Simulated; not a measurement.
A bilayer cut from bulk CdI₂ (CdI2 type), in the bulk's stacking and in-plane cell, with 15 Å of vacuum. The upper layer (atoms 4 to 6) slides over the lower.

```yaml
crystal:
  lattice:
    - [4.24228, 0.00000, 0.00000]
    - [2.12114, 3.67393, 0.00000]
    - [0.00000, 0.00000, 25.28564]
  atoms:
    - { symbol: I, position: [0.66667, 0.66667, 0.29568] }
    - { symbol: Cd, position: [0.00000, 0.00000, 0.36448] }
    - { symbol: I, position: [0.33333, 0.33333, 0.43304] }
    - { symbol: I, position: [0.66667, 0.66667, 0.56696] }
    - { symbol: Cd, position: [0.00000, 0.00000, 0.63552] }
    - { symbol: I, position: [0.33333, 0.33333, 0.70432] }
```

In-plane vectors a = (4.242, 0.000) Å, b = (2.121, 3.674) Å, area 15.59 Å². The shift is s times the vector a (length 4.242 Å), so s = 1 restores the start. Atoms relax along the normal only. γ = [E(shift) − E(0)] / area.

Calculation: PBE-D3(BJ) (plane waves to 420 eV, PAW, scalar-relativistic). k mesh 9×9×1 (Γ-centred), Fermi-Dirac smearing 0.05 eV. Energies are extrapolated to zero smearing. CdI2 was relaxed with its symmetry unable to fall. Spin-orbit coupling is left out, though I is heavy. The PAW data are the program's earlier set. γ is measured from zero shift.

```
s      γ (mJ/m²)
-----  ---------
0.000        0.0
0.083        5.9
0.167       19.5
0.250       33.8
0.333       44.8
0.417       51.4
0.500       53.5
0.583       51.4
0.667       44.8
0.750       33.8
0.833       19.5
0.917        5.9
```

Question: Does γ have a local minimum between the ends of the line, and at which s?

Answer: No computed point is one.

Question: By a periodic cubic spline through the points, what shear stress does the steepest rise of γ from s = 0 correspond to?

Answer: 0.42 GPa. A slope of 1 mJ/m² per Å is 0.01 GPa.

(The slope of γ gives the shear force per area between the displaced halves; near zero shift its curvature is an elastic stiffness.)
